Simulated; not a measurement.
Given:

Ce:
```yaml
crystal:
  lattice:
    - [2.92104, 0.00000, 0.00000]
    - [0.00000, 2.92104, 0.00000]
    - [0.00000, 0.00000, 2.92104]
  atoms:
    - { symbol: Ce, position: [0.00000, 0.00000, 0.00000] }
```

This is the PBE-relaxed structure.

Task: All from DFT-PBE with PAW potentials, unless another level is named. Give the density of states at the Fermi level.

Result: 3.3 states/eV per atom (mean over ±0.08 eV).

Task: Give the gap with spin–orbit coupling.

Result: none (metallic).

Space group Pm-3m (simple cubic). The cell is a constructed one: a structure type filled with these elements; neither database checked (COD, Materials Project) lists it. It is not the phase usual at ambient conditions (space group No. 225). The cell was relaxed with PBE under the symmetry of its start. At this level the phase is dynamically unstable (imaginary phonons). The workflow began spin-polarised and lost its moments. The 4f shell is in the valence. No Hubbard U is applied. Spin–orbit coupling is left out wherever it is not named.

Potentials: the later of the program's two PAW sets.
